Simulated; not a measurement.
Barrier materials for tunnel junctions

A comparison from first-principles data. The current through a thin insulator falls as exp(−2kd), with k the slowest decay constant of states in the gap.

sapphire serves as the reference. The Fermi level is put at mid-gap. Of the planes computed for each crystal, the one with the slowest decay is listed. Wanted: the thickness for 8 decades of attenuation, and how many decades a 2.0 nm film gains over the reference.

Data:

Where the numbers come from (unnamed code with an older set of its potentials): plane, in the cell as filed, gap, decay constant k, slowest state: r²SCAN, complex band structure, on cells taken as filed or relaxed beforehand.

Model: decades per nm = 2k × 10 Å/ln 10 = 8.686 k; thickness = 8/(decades per nm); extra decades of a 2.0 nm film = 2.0 × (row − reference).

| crystal | plane, in the cell as filed | gap on the mesh (eV) | k at mid-gap (1/Å) | planes computed | slowest state | decades per nm | thickness (nm) | decades beyond the reference |
|---|---|---|---|---|---|---|---|---|
| HfO2 (fluorite) | (110) | 4.34 | 0.379 | 1 | at Γ | 3.292 | 2.43 | −0.3 |
| GaN (zinc blende) | (110) | 2.13 | 0.148 | 1 | at Γ | 1.286 | 6.22 | −4.3 |
| sapphire (α-Al2O3), reference | (100) | 6.76 | 0.394 | 1 | at Γ | 3.422 | 2.34 | 0.0 |
| ZrO2 (fluorite) | (110) | 3.88 | 0.384 | 1 | at Γ | 3.335 | 2.40 | −0.2 |
| MgSe (wurtzite) | (110) | 3.36 | 0.220 | 1 | at Γ | 1.911 | 4.19 | −3.0 |

No claim is made that these are known or stable phases: MgSe (wurtzite). Of the phases: cubic HfO2 is a high-temperature form; cubic ZrO2 is a high-temperature form. Cells under pressure at the level used (negative: too large): HfO2 4 GPa, sapphire −7 GPa. Spin–orbit coupling is left out unless named; no shift is given for HfO2, GaN, ZrO2, MgSe (wurtzite).

Worked example:

Arithmetic for HfO2:

- decades per nm: 8.686 × 0.379 = 3.292
- thickness: 8/3.292 = 2.43 nm
- decades beyond the reference: 2.0 × (3.292 − 3.422) = −0.3

Result:

Ranking by decades per nm, highest first: sapphire (3.422 ± 0.21) ≈ ZrO2 (3.335 ± 0.20) ≈ HfO2 (3.292 ± 0.20), MgSe (wurtzite) (1.911 ± 0.11), GaN (1.286 ± 0.077). The ± follows from allowances picked for this note (decay constant k 6 %), carried to first order and added in quadrature; ≈ joins neighbours closer than their two ± added in quadrature. 0 of the 4 others clearly beat the reference on this figure.

Caveats:

The gaps are the functional's own, as a rule smaller than measured ones, and k shrinks with them; planes not computed could decay more slowly; interface matching and symmetry filtering by the electrodes are not included. Where several phases of a formula are at hand, those over 0.1 eV/atom above the lowest were not drawn (by r²SCAN where it compared them, else by the largest value; a layered or molecular lowest phase counts only with a dispersion term); other phases could lie lower still. Crystals of Pb, Bi, Tl or Hg, those whose gap spin–orbit coupling moves by over 0.3 eV, and those of Te, I or Sb with no such test at hand were not drawn. Each row is the phase named, which need not be the stable one under ambient conditions. The rows are a sample and no shortlist: familiar crystals first, some related and some not, whatever their agreement with measurement; tables with many equal figures were not kept. Limits of the draw: gap over 1 eV, no layered crystals, primitive or conventional cells alone; no unfamiliar magnets, and cubic perovskites only if shown or known to be stable. As a rule kept out of such tables: 4f compounds, open-shell compounds run without a Hubbard term, cells found unstable in the tests at hand, cells close to a higher symmetry, and runs set to a pressure or over 12 % in volume from the crystal's fullest run.
